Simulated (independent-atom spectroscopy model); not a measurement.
## X-ray fluorescence of Li₂MnO₂

Material: Li₂MnO₂, density 3.571 g/cm³ (from a cell in the Crystallography Open Database). Calculated with the Sherman equation for a thick sample under monochromatic light: primary fluorescence only, ideal detector. Only a fixed set of main lines is modelled (Kα, Kβ; from Sc Lℓ, Lη, Lα, Lβ1-4,6,15, Lγ1-3; from Gd Mα and Mβ, which are rough), and Siegbahn partners within 80 eV are merged at their weighted mean. Lines under 1 keV or 0.3 % are left out.

Input settings:

```yaml
task: "xrf"
elements: ["Li", "Mn", "O"]
counts: [2, 1, 2]
density: 3.571   # g/cm^3
photon_energy: 17.479   # keV
incidence_angle: 45   # deg
take_off_angle: 45   # deg
```

Conditions: 17.479 keV photons, incidence 45°, take-off 45° from the surface.

| energy (keV) | assignment | relative intensity | depth (μm) |
| --- | --- | --- | --- |
| 5.895 | Mn Kα1,2 | 100.0 | 28 |
| 6.490 | Mn Kβ1,3 | 16.2 | 34 |

The depth is the 1/e sampling depth of each line in this geometry.

No peak is listed for Li, O: its lines are not excited, lie outside the range or fall under the cut.
